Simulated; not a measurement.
MgF$_{2}$ (rutile, P4_2/mnm) under volume change, plane-wave PAW LDA, shape and atoms relaxed at each volume.

```csv
V (Å³/atom),E − E(relaxed) (meV/atom),P (GPa),gap on the k-mesh (eV)
9.480,35.0,13.03,7.78
9.793,14.7,7.95,7.54
10.105,…,…,…
10.418,0.0,0.00,7.09
10.730,3.2,-3.10,6.89
11.043,…,…,…
11.355,25.1,-7.90,6.52
```

**Question.** Some entries are withheld; supply them.

**Answer.** 
- 10.105, E − E(relaxed) (meV/atom): 3.5
- 10.105, P (GPa): 3.65
- 10.105, gap on the k-mesh (eV): 7.31
- 11.043, E − E(relaxed) (meV/atom): 11.8
- 11.043, P (GPa): -5.71
- 11.043, gap on the k-mesh (eV): 6.70

**Question.** What does a third-order Birch–Murnaghan fit give for V₀, B₀ and B′?

**Answer.** V₀ = 10.42 Å³/atom, B₀ = 112 GPa, B′ = 4.5.

**Question.** How does the gap respond to pressure near equilibrium?

**Answer.** dE_g/d ln V ≈ -7.0 eV, so dE_g/dP = −(dE_g/d ln V)/B₀ ≈ 62 meV/GPa (for the gap sampled on this mesh).

The cell was relaxed with LDA under the symmetry of its start.

Potentials: the later of the program's two PAW sets.
